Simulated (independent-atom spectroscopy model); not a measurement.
Calculated thin-foil intensities (RBEB ionisation, xraylib yields and rates) for an ideal detector. Only a fixed set of main lines is modelled (Kα, Kβ; from Sc Lℓ, Lη, Lα, Lβ1-4,6,15, Lγ1-3; from Gd Mα and Mβ, which are rough), and Siegbahn partners within 80 eV are merged at their weighted mean. Lines under 0.5 % are left out. Conditions: 200 keV beam, spectrum up to 20 keV.

Q: Which composition gives this spectrum?

| energy (keV) | relative intensity |
| --- | --- |
| 0.678 | 2.8 |
| 0.693 | 0.74 |
| 0.776 | 31.6 |
| 0.791 | 9.1 |
| 0.866 | 1.8 |
| 1.645 | 100.0 |
| 1.699 | 29.6 |
| 1.740 | 49.2 |
| 1.836 | 1.4 |
| 6.925 | 38.1 |
| 6.960 | 2.5 |
| 7.649 | 5.1 |
| 7.893 | 55.1 |
| 8.139 | 0.62 |
| 8.905 | 4.5 |
| 9.023 | 0.59 |
| 9.023 | 23.6 |
| 9.163 | 5.8 |
| 9.346 | 9.6 |
| 10.516 | 4.3 |
| 10.866 | 2.6 |

In this model the signal per atom, relative to the largest, is 0.571 for the peak at 6.925, 1.00 for the peak at 1.645, 0.492 for the peak at 1.740.

A. Hf₃Co₂Si₃
B. HfCoSi
C. Hf₄Co₄Si₇
D. HfCo₂Si₂

A: A. Assignments: 0.678 Co Lℓ, 0.693 Co Lη, 0.776 Co Lα1,2, 0.791 Co Lβ1, 0.866 Co Lβ3,4, 1.645 Hf Mα1,2, 1.699 Hf Mβ, 1.740 Si Kα1,2, 1.836 Si Kβ1,3, 6.925 Co Kα1,2, 6.960 Hf Lℓ, 7.649 Co Kβ1,3, 7.893 Hf Lα1,2, 8.139 Hf Lη, 8.905 Hf Lβ4, 9.023 Hf Lβ6, 9.023 Hf Lβ1, 9.163 Hf Lβ3, 9.346 Hf Lβ2,15, 10.516 Hf Lγ1, 10.866 Hf Lγ2,3. Intensity over signal per atom gives Co 38.1/0.571 ≈ 67, Hf 100.0/1.00 ≈ 100, Si 49.2/0.492 ≈ 100, in the ratio 2 : 3 : 3.
